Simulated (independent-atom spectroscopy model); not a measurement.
## X-ray fluorescence of Ag₂P₂PbO₇

Material: Ag₂P₂PbO₇, density 5.586 g/cm³ (from a DFT-relaxed cell). Calculated with the Sherman equation for a thick sample under monochromatic light: primary fluorescence only, ideal detector. Only a fixed set of main lines is modelled (Kα, Kβ; from Sc Lℓ, Lη, Lα, Lβ1-4,6,15, Lγ1-3; from Gd Mα and Mβ, which are rough), and Siegbahn partners within 80 eV are merged at their weighted mean. Lines under 1 keV or 0.3 % are left out.

Conditions: 59.54 keV photons, incidence 45°, take-off 45° from the surface.

```tsv
energy (keV)	assignment	relative intensity	depth (μm)
9.184	Pb Lℓ	0.37	10
10.450	Pb Lα2	0.98	14
10.551	Pb Lα1	8.8	15
12.307	Pb Lβ4	1.5	22
12.614	Pb Lβ1	8.3	23
12.620	Pb Lβ2,15	2.9	23
12.794	Pb Lβ3	1.9	24
14.765	Pb Lγ1	1.5	21
15.097	Pb Lγ2	0.40	22
15.216	Pb Lγ3	0.39	18
21.990	Ag Kα2	52.0	38
22.163	Ag Kα1	100.0	39
24.932	Ag Kβ1,3	35.4	51
25.456	Ag Kβ2	6.3	53
```

The depth is the 1/e sampling depth of each line in this geometry.

Problem. How do the shares of the listed intensity compare with the atomic fractions?

Solution. Ag: 87.7 % of the intensity, 16.7 % of the atoms; Pb: 12.3 % of the intensity, 8.3 % of the atoms. Excitation, fluorescence yield and absorption in the matrix differ from line to line. No peak is listed for P, O (not excited, outside the range or under the cut).
